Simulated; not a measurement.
Relaxed hypothetical Sb (diamond):

```xyz
4
Lattice="0.0000 6.9863 6.9863 3.4932 0.0000 3.4932 3.4932 3.4932 0.0000" Properties=species:S:1:pos:R:3 pbc="T T T"
Sb     5.2397     5.2397     5.2397
Sb     5.2397     8.7329     8.7329
Sb     3.4932     3.4932     3.4932
Sb     3.4932     6.9863     6.9863
```

The atoms are displaced by Q × the pattern below (from a DFPT mode at L = (0.5, 0.0, 0.0), largest move 1; Q in Å), at fixed cell. It is one choice among 2 degenerate patterns. (q is in reciprocal vectors of the primitive cell; the cell shown is doubled to hold the pattern.)

```csv
atom,x,y,z
Sb1,0.285,-0.520,0.805
Sb2,-0.285,0.520,-0.805
Sb3,-0.285,0.520,-0.805
Sb4,0.285,-0.520,0.805
```

All values below come from PBE (plane waves to 420 eV, PAW, scalar-relativistic). k mesh 6×12×12 (Γ-centred), Fermi-Dirac smearing 0.05 eV. Energies are smeared free energies. With partly filled bands, energies and forces of such displacements shift with the k mesh and the smearing. Sb was placed on the diamond prototype; in this space group it isn't among the measured cells at hand, so it is a hypothetical phase, unless it forms under other conditions; the measured ambient cells at hand have space group No. 166. Sb was relaxed with its symmetry unable to fall. Spin-orbit coupling is left out, though Sb is heavy. ΔE is measured from the undisplaced structure. The last digit holds for this mesh only.

| Q (Å) | ΔE (meV/cell) |
|---|---|
| -0.1000 | 131.5 |
| -0.0833 | 91.3 |
| -0.0667 | 58.4 |
| -0.0500 | 32.8 |
| -0.0333 | withheld |
| -0.0167 | 3.6 |
| 0.0000 | 0.0 |
| 0.0167 | 3.6 |
| 0.0333 | withheld |
| 0.0500 | 32.8 |
| 0.0667 | 58.4 |
| 0.0833 | 91.3 |
| 0.1000 | 131.5 |

### Question
Fit an even polynomial form (powers 2, 4) to the given rows and predict ΔE at Q = 0.0333.

### Answer
Least squares on the 11 given rows: ΔE = (13130)·Q² + (2798)·Q⁴, in meV/cell with Q in Å; root-mean-square residual 0.06 meV/cell. At 0.0333 the fit gives 14.6 meV/cell; the calculation gives 14.6 meV/cell, the same to the digits shown. The quadratic term alone would give 14.6 meV/cell.

(For displaced atoms, the force is minus the slope of the energy, and its curvature is a force constant, which sets phonon frequencies.)
